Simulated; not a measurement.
AuPt2:
```xyz
3
Lattice="4.5793 0.0000 0.0000 -2.2897 3.9658 0.0000 0.0000 0.0000 26.0000" Properties=species:S:1:pos:R:3 pbc="T T F"
Au     0.0000     0.0000    13.0000
Pt     0.0000     2.6439    13.0000
Pt     2.2897     1.3219    13.0000
```
The layer is periodic in x and y and isolated along z.

Relaxed with PBE. Special points in fractions of this cell's reciprocal vectors: Γ (0.000, 0.000, 0.000); M (0.500, 0.000, 0.000); K (0.333, 0.333, 0.000).

Problem. List the band energies nearest the Fermi level at these points for the unnamed program at the PBE with spin–orbit coupling level (PAW).

Solution. In eV from the Fermi level; about four levels below and three above (degenerate sets whole), none deeper than 8.9 eV; points with the same levels are listed once.

| k | below | above |
|---|---|---|
| Γ | -0.28 -0.28 -0.22 -0.22 | 0.33 0.33 1.54 1.54 |
| M | -0.34 -0.34 -0.27 -0.27 | 0.26 0.26 1.03 1.03 |
| K | -0.47 -0.47 -0.18 -0.18 | 0.09 0.09 0.32 0.32 |

Space group P6/mmm. The layer was typed in or built on a layer type; whether it exists free-standing was not checked. It is flat by the symmetry kept. The PBE relaxation kept the symmetry of its start; its stability against distortions is not shown here. No spin polarisation was allowed.

Potentials: the later of the program's two PAW sets.
